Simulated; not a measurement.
Consider the following.

YbSi$_{2}$:
```xyz
3
Lattice="3.6736 0.0000 0.0000 0.0000 3.6736 0.0000 0.0000 0.0000 4.6214" Properties=species:S:1:pos:R:3 pbc="T T T"
Si     1.8368     0.0000     0.0000
Si     0.0000     1.8368     0.0000
Yb     0.0000     0.0000     2.3107
```

This is the PBE-relaxed structure.

Q: All from the unnamed program at the PBE level (PAW), unless another level is named. Estimate the electronic character.

A: metallic (no gap).

Q: Give the formation energy from the elements (no fitted shifts).

A: -0.18 eV/atom.

Q: Give the density of states at the Fermi level.

A: 1.4 states/eV per atom (mean over ±0.08 eV).

Space group P4/mmm. A made-up cell: these elements were put on the sites of a structure type; neither database checked (COD, Materials Project) lists it. COD files the formula under space group No. 191, so this cell is another polymorph or a model. Whether it is the stable phase at ambient conditions was not checked. The PBE relaxation kept the symmetry of its start; its stability against distortions is not shown here. The workflow began spin-polarised and lost its moments. The 4f shell is in the valence. No Hubbard U is applied. The references are the lowest solids computed at this level, not always the standard phases. Scalar-relativistic: spin–orbit coupling is off unless named, which matters more the heavier the elements.

Potentials: the later of the program's two PAW sets.
